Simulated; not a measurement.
Relaxed-ion elastic tensor of BeF2 in space group P3_121 (No. 152; Be on 3a, F on 6c) in GPa (Voigt order), DFT-PBEsol with PAW potentials; density 2.30 g/cm³, 11.33 Å³ per atom.

```
44.0   3.7   3.2  -9.7   0.0   0.0
 3.7  44.0   3.2   9.7   0.0   0.0
 3.2   3.2  50.5   0.0   0.0   0.0
-9.7   9.7   0.0  30.4   0.0   0.0
 0.0   0.0   0.0   0.0  30.4  -9.7
 0.0   0.0   0.0   0.0  -9.7  20.1
```

Task: Is the crystal mechanically stable?

Result: Yes: the smallest eigenvalue of C is 14.3 GPa.

Task: Work out the Voigt, Reuss and Hill averages.

Result: K_V = 17.6, K_R = 17.6, K_H = 17.6; G_V = 24.8, G_R = 20.9, G_H = 22.8 GPa.

Task: Give Young's modulus, Poisson's ratio, Pugh's ratio and the universal anisotropy index.

Result: E = 9KG/(3K + G) = 47.8 GPa; ν = 0.05; K/G = 0.77 (brittle by the Pugh limit of 1.75); A_U = 5G_V/G_R + K_V/K_R − 6 = 0.93.

Task: Estimate the sound speeds and the Debye temperature.

Result: v_l = √((K + 4G/3)/ρ) = 4570 m/s, v_t = √(G/ρ) = 3150 m/s, mean 3430 m/s; Θ = (h/k)(3n/4πV)^(1/3) v_m = 455 K.

Task: Solve the Christoffel equation for the three sound speeds along x, y, z.

Result: Eigenvalues of C_ijkl n_j n_l equal ρv² (piezoelectric stiffening left out). In km/s, slowest first: x 2.49, 3.98, 4.38; y 2.96, 3.32, 4.62; z 3.64, 3.64, 4.69.

Task: How much does each axis shrink under pressure?

Result: Linear compressibilities β_i = Σ_j S_ij (j = 1 to 3): x 20, y 20, z 17 per TPa.

The first step of the workflow began from a Materials Project structure, measured or hypothetical; the Crystallography Open Database files this formula in space group No. 152, but the cells were not matched. Whether it is the stable phase at ambient conditions was not checked. The cell was relaxed with PBEsol under the symmetry of its start; phonons on a q-mesh show no instability.

Potentials: the earlier of the program's two PAW sets. The files were generated under PBE; for other functionals the program regenerates the frozen cores, and for LDA and PBEsol the local potential too.
